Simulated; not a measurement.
GdTl3 (Cu3Au type, Pm-3m) at seven volumes, r²SCAN (plane waves, PAW), scaled uniformly. One row is withheld.

| V (Å³/atom) | P (GPa) |
|---|---|
| 24.398 | 6.34 |
| 25.202 | 3.84 |
| 26.007 | 1.75 |
| 26.811 | 0.00 |
| 27.615 | -1.46 |
| 28.420 | -2.68 |
| 29.224 | ? |

Question: Fit the shown pressures and predict the withheld one.

Answer: P = (3/2)B₀(x^(7/2) − x^(5/2))[1 + (3/4)(B′ − 4)(x − 1)] with x = (V₀/V)^(2/3). Least squares on the six rows gives V₀ = 26.812 Å³/atom, B₀ = 53.2 GPa, B′ = 4.95. At V = 29.224, x = 0.9442 and P = -3.70 GPa. The run itself gave -3.69 GPa.

The workflow started from an entry of the Crystallography Open Database (COD). Its standing as an ambient phase is unchecked. Symmetry was held in the r²SCAN relaxation; its stability against distortions is not shown here. Spin order of the final state: ferromagnetic, the only order run, not a proven ground state. The cell computed holds one magnetic atom, so no antiferromagnetic order was within reach. Gd's 4f shell is half filled with parallel spins, which leaves no choice of 4f orbital occupation within this spin state. No Hubbard U is applied. Spin–orbit coupling is left out wherever it is not named.

Potentials: the later of the program's two PAW sets.
